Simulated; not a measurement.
Input and command of a plane-wave DFT calculation:

```yaml
crystal:
  lattice:
    - [3.8724364803, 0.0, 0.0]
    - [-1.9362182401, 3.3536283665, 0.0]
    - [0.0, 0.0, 5.0055998975]
  atoms:
    - { symbol: Cu, position: [-0.0035498909, -0.0952285758, 0.5339569968] }
    - { symbol: Cu, position: [-0.0035498909, -0.0952285758, 0.0339569968] }
    - { symbol: As, position: [0.6702165575, 0.4285619091, 0.7160430032] }
    - { symbol: As, position: [0.3368832242, 0.7618952425, 0.2160430032] }
basis:
  ecutwfc: 420
kpoints:
  mp_grid: { grid: [12, 12, 8] }
hamiltonian:
  xc: pbe
scf:
  occupations: { method: gaussian, width: 0.15 }
output:
  forces: true
  stress: true
  eigenvalues: true
```

```bash
dft run input.yaml --threads 2 --pin off --max-ram 5120MiB --backend cpu --events-out ev --progress --plain --runs-dir out
```

Processor: Arm Neoverse V2, 2 threads, on a host shared with other jobs.

Question: Estimate time, memory and problem size.

Answer: About 54 s on 2 threads of Arm Neoverse V2, on a shared host, peak memory 1.2 GiB. It solves 41 bands at 580 k points (the mesh reduced by the symmetry that the task leaves, which can be less than the crystal's) with about 1265 plane waves, in 7 SCF iterations.
